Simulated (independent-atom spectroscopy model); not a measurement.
Model calculation of the angle-resolved photoelectron peak ratio of a uniform film on a substrate, with effective attenuation lengths from TPP-2M inelastic mean free paths (nominal band gaps) corrected for elastic scattering by the single-scattering albedo, Dirac-Hartree-Slater cross sections, magic-angle geometry in the dipole approximation. Angles are from the surface normal. Film Hf (12.83 g/cm³) on GaAs (5.32 g/cm³), photon energy 1486.7 eV, peaks Hf 4d5/2 (film) and Ga 2p3/2 (substrate).

Attenuation lengths: 1.84 nm for the film peak in the film, 0.813 nm for the substrate peak in the film and 0.826 nm in the substrate.

Q: The model is R = R∞·[1 − exp(−d/(L_f cos θ))]/exp(−d/(L_s cos θ)), with L_f and L_s the lengths of the film and substrate peaks in the film, and R∞ = 1.813 the ratio of the two bulk signals. How thick is the film?

| emission angle (°) | film/substrate ratio |
| --- | --- |
| 0 | 0.894 |
| 10 | 0.915 |
| 20 | 0.983 |
| 30 | 1.12 |
| 40 | 1.37 |
| 45 | 1.57 |
| 50 | 1.86 |
| 55 | 2.31 |

A: d = 0.54 nm. At normal emission 1 − exp(−d/L_f) = 0.254 and exp(−d/L_s) = 0.515, which gives R ≈ 0.894.
